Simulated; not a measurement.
## Two-dimensional Au, first-principles data

Au:
```yaml
crystal:
  lattice:
    - [4.47485, 0.00000, 0.00000]
    - [-2.23742, 3.87533, 0.00000]
    - [0.00000, 0.00000, 26.00000]
  atoms:
    - { symbol: Au, position: [0.33333, 0.66667, 0.50000] }
    - { symbol: Au, position: [0.66667, 0.33333, 0.50000] }
```
The layer is periodic in x and y and isolated along z.

Method: PBE in a plane-wave PAW code. Lattice and atoms are relaxed at this level; other levels are named.

**Structure**

```json
{
 "In-plane lattice": "a = 4.475 Å",
 "distance_between_the_outermost_nuclei": "0.00 Å"
}
```

**Electronic structure**

```json
{
 "electronic_character": "metallic",
 "work_function": "5.84 eV",
 "Electronic character with spin–orbit coupling": "not settled: 0.07 eV between filled and empty states on a 12×12 k-mesh, which may miss a band overlap"
}
```

**Phonons**

```json
{
  "highest_zone_centre_frequency": "161 cm^-1",
  "Dynamical stability at Γ": "no clearly imaginary mode"
}
```

Space group P6/mmm (flat honeycomb). The layer was typed in or built on a layer type; whether it exists free-standing was not checked. It is flat by the symmetry kept. The cell was relaxed with PBE under the symmetry of its start. As this level gives no gap, phonon frequencies hold no LO–TO term and depend on the k-mesh and smearing (Fermi–Dirac, 0.1 eV here). Spin–orbit coupling is left out wherever it is not named.

Potentials: the later of the program's two PAW sets.
